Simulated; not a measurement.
ZrNi5:
```
CELL_PARAMETERS angstrom
      0.00000     3.32376     3.32376
      3.32376     0.00000     3.32376
      3.32376     3.32376     0.00000
ATOMIC_POSITIONS crystal
  Ni 0.75000 0.75000 0.75000
  Zr 0.00000 0.00000 0.00000
  Ni 0.37649 0.37649 0.87052
  Ni 0.37649 0.87052 0.37649
  Ni 0.87052 0.37649 0.37649
  Ni 0.37649 0.37649 0.37649
```
The run is spin-polarised; directions of the spins, atom by atom: ↑ ↓ ↑ ↑ ↑ ↑.

Relaxed with r²SCAN. Special points in fractions of this cell's reciprocal vectors: Γ (0.000, 0.000, 0.000); X (0.500, 0.000, 0.500); U (0.625, 0.250, 0.625); K (0.375, 0.375, 0.750); L (0.500, 0.500, 0.500); W (0.500, 0.250, 0.750).

Q: List the band energies nearest the Fermi level at these points for r²SCAN in a plane-wave PAW code.

A: In eV from the Fermi level; about four levels below and three above (degenerate sets whole), none deeper than 8.9 eV; points with the same levels are listed once.

```tsv
k	below	above
Γ ↑	-0.12 -0.12 -0.12 -0.08 -0.08 -0.08	0.85 1.34 1.34
X ↑	-1.01 -1.01 -0.85 -0.54	1.55 1.55 2.06
U ↑	-0.97 -0.92 -0.84 -0.44	0.65 1.33 2.63
L ↑	-1.16 -1.16 -1.00 -1.00 -0.12	0.82 0.82 0.97
W ↑	-0.96 -0.88 -0.74 -0.37	0.01 1.71 2.58
Γ ↓	-0.98 -0.98 -0.87 -0.87 -0.87	0.07 0.07 0.07
X ↓	-0.59 -0.59 -0.46 -0.01	0.28 1.93 1.93
U ↓	-0.60 -0.56 -0.38 -0.24	0.01 0.12 0.90
L ↓	-0.67 -0.67 -0.43 -0.43	0.70 1.00 1.03 1.03
W ↓	-0.66 -0.47 -0.22 -0.09	0.04 0.19 0.27
```

Space group F-43m. The workflow started from an entry of the Crystallography Open Database (COD). Its standing as an ambient phase is unchecked. Symmetry was held in the r²SCAN relaxation; whether a distortion lowers the energy is not shown. The final state is ferrimagnetic, with a small moment on Zr against those on Ni, and not a proven ground state. Other orbital occupations within this spin state were not tried. Spin–orbit coupling is left out wherever it is not named.

Potentials: the later of the program's two PAW sets.
